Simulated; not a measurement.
Consider the following.

TaS2:
```xyz
3
Lattice="1.6703 0.9644 6.9875 -1.6703 0.9644 6.9875 0.0000 -1.9287 6.9875" Properties=species:S:1:pos:R:3 pbc="T T T"
Ta     0.0000     0.0000     3.4960
S      0.0000     0.0000    12.0465
S      0.0000     0.0000     8.9207
```

This is the PBE-relaxed structure.

Q: All from DFT-PBE with PAW potentials, unless another level is named. Predict the electronic character.

A: metallic (no gap).

Q: What about the formation energy from the elements (no fitted shifts)?

A: -1.06 eV/atom.

Q: Give the density of states at the Fermi level.

A: 0.81 states/eV per atom (mean over ±0.08 eV).

Space group R3m. The workflow started from a Materials Project entry (that database holds measured and hypothetical structures alike); the Crystallography Open Database copy checked does not list it. It is not the phase usual at ambient conditions (space group No. 164). The PBE relaxation kept the symmetry of its start; whether a distortion lowers the energy is not shown. The run is not spin-polarised. A crystal of weakly bound layers computed without a dispersion correction: the cell and the soft elastic constants depend strongly on that. With an odd number of electrons in the cell and no spin polarisation, the count alone makes it a metal. The references are the lowest solids computed at this level, not always the standard phases. Scalar-relativistic: spin–orbit coupling is off unless named, which matters more the heavier the elements.

Potentials: the later of the program's two PAW sets.
